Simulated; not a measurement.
WF6 on a (110) slab of InSb (F-43m (No. 216)), 3 planes, outer planes InSb (top) and InSb (bottom), 1 a cell of 62.3 Å², relaxed and still whole (its atoms last):

```xyz
19
Lattice="9.3831 0.0000 0.0000 0.0000 6.6348 0.0000 0.0000 0.0000 26.3915" Properties=species:S:1:pos:R:3 pbc="T T T"
In    2.3458    3.3174    8.0000
In    7.0373    3.3174    8.0000
Sb    4.6915    1.6587    8.0000
Sb    0.0000    1.6587    8.0000
In    4.6870    0.4691   10.6259
In   -0.0020    0.4689   10.6263
Sb    7.0343    5.4231   10.0767
Sb    2.3428    5.4167   10.0868
In    7.0362    3.2891   12.0303
In    2.3428    3.2899   12.0524
Sb   -0.0071    1.9797   13.0607
Sb    4.6951    1.9806   13.0599
W     2.3969    8.1300   17.2930
F     2.4736    9.1700   18.8284
F     2.3179    7.0998   15.7356
F     0.6361    7.6744   17.6770
F     4.1511    8.5952   16.8758
F     3.0049    6.6504   18.2365
F     1.7953    9.6003   16.3110
```

The calculation used DFT PBE, scalar-relativistic, plane waves, PAW. Plane waves to 420 eV, a k mesh through Γ of 2×3×1 on the computed 19-atom cell and Gaussian smearing (0.10 eV); no spin polarisation. The cell repeats along c with a dipole correction in the vacuum.

It binds with 0.09 eV a molecule against the clean slab and the free molecule (no zero-point or thermal terms); its shortest contact is F–Sb 3.85 Å. Take first-order desorption with no barrier to adsorption, no reaction on the face and an assumed prefactor of 10^13 s⁻¹.

Q: How long does a molecule stay at 400 K?

A: τ = ν⁻¹·exp(E/k_BT) with k_BT = 0.0345 eV: E/k_BT = 2.6, so τ ≈ 1×10^-12 s. At about one hit a site a second (10⁻⁶ mbar) the coverage is near τ × 1 s⁻¹, so a layer needs more than atmospheric pressure.

Q: Where does its peak lie in a desorption experiment heated at 2 K/s?

A: The peak obeys E/(k_B·T_p²) = (ν/β)·exp(−E/k_BT_p). Solving gives T_p ≈ 35 K (E/k_BT_p = 29.4). An error of 0.1 eV in E moves it by about 39 K, and larger molecules have larger prefactors, which lowers it.

Q: Is this physisorption or chemisorption?

A: The tightest contact, W–Sb 4.84 Å, is 1.61 times the sum of covalent radii, and deformation and lateral interaction add up to +0.01 eV; about 0.09 e cross the plane between them. This is physisorption.

The clean reference is an ideal cut relaxed in this small cell. 

This functional has no dispersion correction, so weak binding is underestimated.

Wall-clock times, where recorded: PBE single point (3 runs, 7 to 19 atoms), 7.2 to 37 s each on 4 threads; PBE cell relaxation (2 atoms), 53 s on one thread; PBE relaxation (5 runs, 7 to 19 atoms), 14 s to 17 min each on 4 threads. They ran on Arm Neoverse V1 or Arm Neoverse V2. Launch command of the longest: `dft run input.yaml --threads 4 --pin off --max-ram 10240MiB --backend cpu --events-out ev --progress --plain --runs-dir out`. Each time covers all that its run computed. The hosts were shared with other jobs. The program was a development build.
